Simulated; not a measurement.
ScRu:
```
CELL_PARAMETERS angstrom
      3.16667     0.00000     0.00000
      0.00000     3.16667     0.00000
      0.00000     0.00000     3.16667
ATOMIC_POSITIONS crystal
  Sc 0.50000 0.50000 0.50000
  Ru 0.00000 0.00000 0.00000
```

Relaxed with PBEsol. Special points in fractions of this cell's reciprocal vectors: Γ (0.000, 0.000, 0.000); X (0.000, 0.500, 0.000); M (0.500, 0.500, 0.000); R (0.500, 0.500, 0.500).

Q: List the band energies nearest the Fermi level at these points for the unnamed program at the PBEsol level (PAW).

A: In eV from the Fermi level; about four levels below and three above (degenerate sets whole), none deeper than 8.9 eV; … stands for higher levels left out; points with the same levels are listed once.

```
k                          below                above
-  -----------------------------  -------------------
Γ  -3.61 -3.61 -0.35 -0.35 -0.35          3.23 3.23 …
X        -2.31 -1.89 -0.71 -0.71       0.29 0.94 2.41
M        -3.56 -3.55 -1.78 -1.78  1.19 2.07 2.21 2.21
R              -2.12 -2.12 -2.12       0.02 0.02 0.02
```

Space group Pm-3m (CsCl type). The workflow started from an entry of the Crystallography Open Database (COD). Its standing as an ambient phase is unchecked. Symmetry was held in the PBEsol relaxation; of distortions, only those at the zone centre were tested. The run is not spin-polarised. Scalar-relativistic: spin–orbit coupling is off unless named, which matters more the heavier the elements.

Potentials: the later of the program's two PAW sets.
